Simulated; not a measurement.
**Ga: one input, then a changed one**

The cell comes from COD entry 9012485, which wasn't checked; take it as a given geometry.

First run: DFT, PBEsol, PAW with the program's default frozen-core files, scalar-relativistic.

Command: `dft run input.yaml --threads 1 --pin off --max-ram 2048MiB --backend cpu --events-out ev --progress --plain --runs-dir out` The run took 77 s on 1 thread of Arm Neoverse V1, with other jobs on the host.

```yaml
crystal:
  lattice:
    - [1.45, -4.065, 0.0]
    - [1.45, 4.065, 0.0]
    - [0.0, 0.0, 3.17]
  atoms:
    - { symbol: Ga, position: [0.867, 0.133, 0.25] }
    - { symbol: Ga, position: [0.133, 0.867, 0.75] }
kpoints:
  mp_grid: { grid: [12, 12, 10] }
scf:
  occupations: { method: fermi_dirac, width: 0.05 }
hamiltonian:
  xc: pbesol
  pseudopotentials: { kind: paw }
output:
  forces: true
  stress: true
  efg: { contact_densities: true }
  write_density: true
  write_potential: true
  elf: true
  volumetric_format: npy
relax:
  f_tol: 0.005
  max_steps: 80
  cell: {}
```

Result: converged; relaxed volume 17.898 Å³/atom; 42 SCF iterations in all.

The input is then changed:

```diff
@@ -8,5 +8,5 @@
     - { symbol: Ga, position: [0.133, 0.867, 0.75] }
 kpoints:
-  mp_grid: { grid: [12, 12, 10] }
+  mp_grid: { grid: [6, 6, 5] }
 scf:
   occupations: { method: fermi_dirac, width: 0.05 }
@@ -18,8 +18,4 @@
   stress: true
   efg: { contact_densities: true }
-  write_density: true
-  write_potential: true
-  elf: true
-  volumetric_format: npy
 relax:
   f_tol: 0.005
```

Question: Predict the outcome of the changed run.

Answer: It converged; energy at zero smearing -2.3 meV/atom from the first run; relaxed volume 18.079 Å³/atom; 49 SCF iterations in all.

The results part of its log:

```
basis re-selected at this cell: Δ(F+E_penalty+E_count) = -1.343e-6 eV, ΔP = -0.000 GPa vs the last step (what re-selecting the basis moved, of the pressure what is left beyond the Pulay correction that the steps carried, after the strain that the cell walked since its last selection, with what the two solves' SCF thresholds leave and, on support functions, any second-order correction that the steps lacked; it is no measure of the basis error at this ecutwfc). This SCF's stress stands 1.23e-2 GPa from its target on what of the cell is left free (relax.cell.stress_tol is 5.00e-2 GPa) and its largest allowed force component is 1.64e-4 eV/Å (relax.f_tol is 5.00e-3 eV/Å): within both
SCF converged after 4 iterations
Free energy (F): -7486.396191 eV
Harris-Foulkes:  -7486.396191 eV  (|F-HF|=2.73e-12)
Internal energy: -7486.392951 eV  (E = F + TS)
E sigma→0 (E₀):  -7486.394571 eV
Entropy (-TS):   -0.003240 eV (-1.620 meV/atom)
Fermi energy:    10.060280 eV
--- Per-component energies (eV) ---
  E_band       = -63.254355
  E_kinetic    = 231.030999
  E_local      = -3565.938141  (includes V_loc(G=0)·N_el)
  E_nonlocal   = 847.081681
  E_hartree    = 1677.135668
  E_xc         = -138.312118
  E_vxc        = -117.529904  (∫ρ·V_xc dr)
  E_paw        = -3892.912878  (= ΣΔE_a)
  E_vpaw       = -812.170167  (= ΣTr[D̂ρ^β])
  E_aug_tail   = -0.000238  (compensation charges beyond the density's cutoff)
  E_ewald      = -2646.203880
  E_core_change = 1.725956  (= ΣΔE_core)
  E_smearing   = -0.003240  (= −TS)
  E_closure    = 0.000000  (closes the sum)
  Σ components = -7486.396191   (vs F -7486.396191, Δ=0.00e0)
--- Forces (eV/Å), atoms counted from 1 ---
  atom   1  Ga     0.00000000    -0.00016440    -0.00000000
  atom   2  Ga    -0.00000000     0.00016440     0.00000000
  max |Σ_I F_I| component: 0.00e0 eV/Å
--- Stress (GPa, compression-positive) ---
       -0.004196       0.000000       0.000000
        0.000000       0.012259      -0.000000
        0.000000      -0.000000      -0.000979
  P = ⅓ Tr σ = 0.0024 GPa (0.024 kbar)
--- PAW observables at the nuclei: V_zz in 10²¹ V/m², potentials from the cell's mean, atoms counted from 1 ---
  atom   1  Ga V_zz =    +2.437797   η = 0.8587   by run symmetry: allowed
            electrostatic potential = -4133.480400 V   contact ρ = 187068.935091 e/Å³
  atom   2  Ga V_zz =    +2.437797   η = 0.8587   by run symmetry: allowed
            electrostatic potential = -4133.480400 V   contact ρ = 187068.935091 e/Å³
--- Relaxed structure (8 steps of the walk, 7 accepted, 2 SCFs on fresh bases) ---
  F+E_penalty+E_count = -7486.39619117 eV   max|allowed force component| = 1.644e-4 eV/Å   (the final SCF, on the basis selected at the relaxed cell)
  cell:  # Å, volume = 36.1573 Å³
    - [1.45918481518812, -3.810373319396001, 0.0]
    - [1.45918481518812, 3.810373319396001, 0.0]
    - [0.0, 0.0, 3.2515333654336516]
  atoms:
    - { symbol: Ga, position: [0.8620933472869886, 0.1379066527130114, 0.25000000000000006] }
    - { symbol: Ga, position: [0.1379066527130114, 0.8620933472869886, 0.7500000000000001] }
```
